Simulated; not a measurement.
Question: GaN (rock salt, Fm-3m) is relaxed with the unnamed program at the PBE level (PAW). What lattice parameters of the conventional cell result?

Answer: a = 4.268 Å.

Question: Is it a metal or does it have a gap at this level?

Answer: A gap of 0.41 eV, indirect.

This is a known high-pressure phase of the composition, computed here at zero pressure and temperature. Symmetry was held in the PBE relaxation; its stability against distortions is not shown here. Spin–orbit coupling is left out wherever it is not named.

Potentials: the later of the program's two PAW sets.
